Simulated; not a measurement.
MgS:
```xyz
2
Lattice="0.0000 2.5907 2.5907 2.5907 0.0000 2.5907 2.5907 2.5907 0.0000" Properties=species:S:1:pos:R:3 pbc="T T T"
Mg     0.0000     0.0000     0.0000
S      2.5907     2.5907     2.5907
```

Relaxed with PBEsol. 

Task: HSE06 on this cell (PAW) gives a gap of 3.83 eV. What does PBEsol give?

Result: 2.73 eV.

Cost on shared cores: the PBEsol run (SCF on a 9×9×9 mesh, then bands and DOS) roughly 10 core-seconds, the HSE06 run (SCF on 7×7×7, then a few points) roughly 120 core-seconds; the tasks are unlike.

Space group Fm-3m (rock salt). Symmetry was held in the PBEsol relaxation; phonons on a q-mesh show no instability.

Potentials: the earlier of the program's two PAW sets. The files were generated under PBE; for other functionals the program regenerates the frozen cores, and for LDA and PBEsol the local potential too.

The program is a plane-wave DFT code.
